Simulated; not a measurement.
**How far is this Sn₂GeO₂ from the hull?**

The calculation used an electronic-structure code, DFT PBE, scalar-relativistic, plane waves, PAW. Settings: cutoff 420 eV, Γ-centred meshes spaced at most about 0.3 Å⁻¹, and about 0.25 Å⁻¹ or finer for metals (2π included), Gaussian smearing. No spin polarisation.

Energies over the elements count from the elements' standard structures at the same level (O₂ as a molecule), with no fitted energy shifts. The references include grey tin.

All energies are static (0 K, no zero-point motion). Weakly bound directions are ill-defined at this level, which has no dispersion term (SnO P4/nmm).

The competitors are the elements and 10 reference phases of this chemical system (from databases or known types, among them GeO2, Sn2O, Sn3Ge, Sn3O, Sn3O4, SnGe, SnGe2, SnGeO3), relaxed at the same level; other known phases may be missing.

The candidate was reached from: HoGe2Rh2 type (I4/mmm).

```cif
data_structure
_symmetry_space_group_name_H-M 'I4/mmm'
_symmetry_Int_Tables_number 139
_cell_length_a 3.6928
_cell_length_b 3.6928
_cell_length_c 12.8788
_cell_angle_alpha 90.000
_cell_angle_beta 90.000
_cell_angle_gamma 90.000
_cell_volume 175.63
loop_
_atom_site_label
_atom_site_type_symbol
_atom_site_symmetry_multiplicity
_atom_site_Wyckoff_symbol
_atom_site_fract_x
_atom_site_fract_y
_atom_site_fract_z
_atom_site_occupancy
Sn1 Sn 4 e 0.50000 0.50000 0.15426 1
Ge1 Ge 2 a 0.00000 0.00000 0.00000 1
O1 O 4 d 0.50000 0.00000 0.25000 1
```

Question: Where does it stand against these competitors?

Answer: Not stable. Its formation energy is -0.724 eV/atom. The lowest competing mixture at this composition is this:

```json
{"phase": "Ge", "space group": "-", "source": "element", "share of atoms": "0.2000", "ΔE_f (eV/atom)": "-0.0032"}
{"phase": "SnO", "space group": "P4/nmm (No. 129)", "source": "COD", "share of atoms": "0.8000", "ΔE_f (eV/atom)": "-1.261"}
```

The lowest database cell of Ge (-0.0032) lies slightly below the reference, hence the non-zero entry.

The mixture lies at -1.009 eV/atom, and the candidate lies 0.28 eV/atom above it. The candidate matches no cell in the subsets of the Crystallography Open Database and the Materials Project at hand. The margin is far too high for a likely synthesis.
